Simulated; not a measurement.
Method: DFT PBE, scalar-relativistic, plane waves, PAW. Settings: cutoff 420 eV, Γ-centred meshes spaced at most about 0.3 Å⁻¹ (2π included), Gaussian smearing. No spin polarisation.

Formation energies are uncorrected and refer to the elements' standard structures at the same level (O₂ as a molecule).

These are static total energies at zero pressure. Kohn–Sham gaps at this level usually fall short of measured ones. The reference form of S is held partly by dispersion forces, which this level lacks.

The competitors are the elements and 12 reference phases of this chemical system (from databases or known types, among them S3O4, S8O, SO2, SO3, SO4, Zn3S2O9, Zn5O12, ZnO), relaxed at the same level; other known phases may be missing.

Problem. Find a crystal containing Zn, S and O that lies within 0.1 eV/atom of the hull of database phases or under it, with a gap near 1.1 eV.

Solution. Zn3S2O, space group I-4m2 (No. 119), at -0.945 eV/atom against the elements, with a gap of 1.11 eV on its mesh. Zn on a site of symmetry 2mm has 2 O at 2.08 Å and 2 S at 2.32 Å; around Zn on a site of symmetry -4m2 lie 4 S at 2.33 Å; S is surrounded by 4 Zn at 2.32–2.33 Å; O is surrounded by 4 Zn at 2.08 Å.

```cif
data_structure
_symmetry_space_group_name_H-M 'I-4m2'
_symmetry_Int_Tables_number 119
_cell_length_a 3.6874
_cell_length_b 3.6874
_cell_length_c 15.1596
_cell_angle_alpha 90.000
_cell_angle_beta 90.000
_cell_angle_gamma 90.000
_cell_volume 206.13
loop_
_atom_site_label
_atom_site_type_symbol
_atom_site_symmetry_multiplicity
_atom_site_Wyckoff_symbol
_atom_site_fract_x
_atom_site_fract_y
_atom_site_fract_z
_atom_site_occupancy
Zn1 Zn 4 e 0.50000 0.50000 0.18669 1
Zn2 Zn 2 a 0.00000 0.00000 0.00000 1
S1 S 4 f 0.50000 0.00000 0.40650 1
O1 O 2 c 0.00000 0.50000 0.25000 1
```

The lowest competing mixture:

```tsv
phase	space group	source	share of atoms	ΔE_f (eV/atom)
ZnO	P6_3mc (No. 186)	Materials Project	0.3333	-1.424
ZnS	F-43m (No. 216)	COD	0.6667	-0.822
```

The candidate lies 78 meV/atom above it. The candidate matches no cell in the subsets of the Crystallography Open Database and the Materials Project at hand. It is metastable at best. Whether it is a true minimum wasn't tested by phonons. Other answers may fit too; this one was computed.
